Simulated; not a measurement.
Consider the following.

La$_{2}$O$_{3}$:
```yaml
crystal:
  lattice:
    - [3.93521, 0.00000, 0.00000]
    - [-1.96760, 3.40799, 0.00000]
    - [0.00000, 0.00000, 6.12641]
  atoms:
    - { symbol: La, position: [0.33333, 0.66667, 0.24613] }
    - { symbol: La, position: [0.66667, 0.33333, 0.75387] }
    - { symbol: O, position: [0.00000, 0.00000, 0.00000] }
    - { symbol: O, position: [0.33333, 0.66667, 0.64612] }
    - { symbol: O, position: [0.66667, 0.33333, 0.35388] }
```

This is the r²SCAN-relaxed structure.

**Question.** All from DFT-r²SCAN with PAW potentials, unless another level is named. Predict the Born charges (a third of the trace).

**Answer.** La +4.08, O -2.75 to -2.65 e.

**Question.** What about the Bader charges?

**Answer.** La +2.09, O -1.44 to -1.37 e.

**Question.** And the electronic dielectric constant ε∞ (DFPT)?

**Answer.** 4.49 (xx = yy), 4.37 (zz).

Space group P-3m1 (La2O3 or Ni2Al3 type). The cell was relaxed with r²SCAN under the symmetry of its start; phonons on a q-mesh show no instability. Spin–orbit coupling is left out wherever it is not named.

Potentials: the later of the program's two PAW sets.
